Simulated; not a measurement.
Crystals of one space group, with the same sites and like axis ratios (P4_2/mmc), relaxed and computed with an electronic-structure code at the HSE06 level (PAW).

```
crystal  a (Å)  V (Å³/atom)  gap (eV)
-------  -----  -----------  --------
MgS      3.695        23.04      2.02
MgTe       [?]          [?]       [?]
CdTe     4.337        36.98      none
TePb     4.574        45.33      none
```

Question: Some entries are withheld; supply them.

Answer: 
- MgTe, a (Å): 4.236
- MgTe, V (Å³/atom): 34.82
- MgTe, gap (eV): 0.72

Constructed cells (a structure type filled with these elements, in neither database checked): MgS, P4_2/mmc (Mg on 2c, S on 2e); MgTe, P4_2/mmc (Mg on 2c, Te on 2e); CdTe, P4_2/mmc (Cd on 2c, Te on 2e); TePb, P4_2/mmc (Pb on 2c, Te on 2e). None of the four is the compound's usual ambient phase. All cells were relaxed under the symmetry of their starts (and spin orders); stability against distortions was not tested throughout. Scalar-relativistic: spin–orbit coupling is off unless named, which matters more the heavier the elements.

Potentials: the later of the program's two PAW sets.
